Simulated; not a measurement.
C:
```yaml
crystal:
  lattice:
    - [0.00000, 1.77276, 1.77276]
    - [1.77276, 0.00000, 1.77276]
    - [1.77276, 1.77276, 0.00000]
  atoms:
    - { symbol: C, position: [0.50000, 0.50000, 0.50000] }
    - { symbol: C, position: [0.75000, 0.75000, 0.75000] }
```

Relaxed with HSE06. Special points in fractions of this cell's reciprocal vectors: Γ (0.000, 0.000, 0.000); X (0.500, 0.000, 0.500); U (0.625, 0.250, 0.625); K (0.375, 0.375, 0.750); L (0.500, 0.500, 0.500); W (0.500, 0.250, 0.750).

Task: List the band energies nearest the valence-band maximum at these points for plane-wave PAW HSE06.

Result: In eV from the valence-band maximum; about four levels below and three above (degenerate sets whole), none deeper than 8.9 eV; … stands for higher levels left out; points with the same levels are listed once.

```tsv
k	below	above
Γ	0.00 0.00 0.00	7.03 7.03 7.03 …
X	-6.99 -6.99	5.96 5.96 …
U	-5.96	6.95 12.50 …
L	-3.12 -3.12	10.11 10.11 …
W	–	12.24 12.24 …
```

Space group Fd-3m (diamond). Symmetry was held in the HSE06 relaxation. The hybrid was solved on a 10×10×10 mesh, the path and, where they were found, the r²SCAN edge points; its band edges are the extreme levels among these.

Potentials: the later of the program's two PAW sets.
